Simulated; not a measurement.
Ti2Rh: what symmetry allows forces and stress to be

```yaml
crystal:
  lattice:
    - [-1.52600, 1.52600, 4.90797]
    - [1.52600, -1.52600, 4.90797]
    - [1.52600, 1.52600, -4.90797]
  atoms:
    - { symbol: Ti, position: [0.66158, 0.67632, 0.01474] }
    - { symbol: Ti, position: [0.33842, 0.33842, 0.00000] }
    - { symbol: Rh, position: [0.00000, 0.00000, 0.00000] }
```

These are results of DFT PBEsol, scalar-relativistic, plane waves, PAW, not measurements.

Cutoff 420 eV; k points 16×16×16 on the computed 3-atom cell (Γ-centred); Gaussian smearing, width 0.10 eV; no spin polarisation.

This distorted cell has space group Cm, with 2 operations.

Without a calculation: in which directions can each atom feel a force?

A force must be left unchanged by every operation that keeps its atom in place, so it lies in the space that those operations leave fixed. Atoms that the group maps onto each other feel forces of one size.
```json
{"atom": "Ti1", "site symmetry": "m", "operations at the site": "2", "equivalent to atom": "1", "allowed force (Cartesian)": "in the plane normal to (0.00, 1.00, 0.00)"}
{"atom": "Ti2", "site symmetry": "m", "operations at the site": "2", "equivalent to atom": "2", "allowed force (Cartesian)": "in the plane normal to (0.00, 1.00, 0.00)"}
{"atom": "Rh3", "site symmetry": "m", "operations at the site": "2", "equivalent to atom": "3", "allowed force (Cartesian)": "in the plane normal to (0.00, 1.00, 0.00)"}
```

That leaves 6 independent force components of 9, tied by 2 conditions that the forces sum to zero, so 4 remain. A relaxation in this cell that keeps the symmetry moves the atoms in these directions alone.

And the stress tensor?

It must be invariant under the point group, which leaves 4 independent components: yz, xy vanish.

Do the computed values obey this?

Yes. Forces (eV/Å):
```
Ti1 -0.316  0.000 -0.007
Ti2  0.202  0.000  0.011
Rh3  0.115  0.000 -0.004
```

Stress (GPa, compression positive, xx yy zz yz xz xy): -4.04 -4.01 -4.58 0.00 0.55 0.00. The program imposes the same operations on density, forces and stress, so this confirms the analysis and is no independent test of the calculation.

Timing: the PBEsol single point behind this (3 atoms in its input) took 2.9 min (wall time) on one thread (processor not recorded). Command: `dft run input.yaml --threads 1 --pin off --max-ram 1331MiB --backend cpu --events-out ev --progress --plain --runs-dir out`. The program was a development build.
